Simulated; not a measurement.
CaZn2As2 in space group P-3m1 (No. 164; Ca on 1a, Zn on 2d, As on 2d), the unnamed program at the PBEsol level (PAW). The conduction-band minimum lies on the Γ–A line, 4 % of the way from Γ, with 2 equivalent valleys. Second derivatives d²E/dk² of the lowest band at one valley (eV·Å²), along Cartesian directions:

```json
[
 {"direction": "[100]", "d²E/dk²": "60.36"},
 {"direction": "[010]", "d²E/dk²": "60.36"},
 {"direction": "[001]", "d²E/dk²": "0.5997"},
 {"direction": "[110]", "d²E/dk²": "60.36"},
 {"direction": "[101]", "d²E/dk²": "30.51"},
 {"direction": "[011]", "d²E/dk²": "30.52"}
]
```

Find the principal effective masses, the density-of-states mass and the conductivity mass.

Off-diagonal terms follow from H_xy = H[110] − (H_xx + H_yy)/2, and m*/mₑ = 7.620 eV·Å² over each eigenvalue: 0.13, 0.13, 13. One valley's DOS mass (m₁m₂m₃)^(1/3) = 0.59, conductivity mass 3/(Σ 1/mᵢ) = 0.19 mₑ.

What effective density of states Nc follows at 300 K for parabolic valleys?

Nc = 2.509e19 × 2 × (0.59)^(3/2) ≈ 2.3e19 cm⁻³.

The workflow started from a Materials Project entry (that database holds measured and hypothetical structures alike); the Crystallography Open Database files this formula in space group No. 164, but the cells were not matched. Its standing as an ambient phase is unchecked. The cell was relaxed with PBEsol under the symmetry of its start; whether a distortion lowers the energy is not shown. Spin–orbit coupling is left out wherever it is not named.

Potentials: the later of the program's two PAW sets.

Edges and masses are those of Kohn–Sham bands, whose gap is no quasiparticle gap.
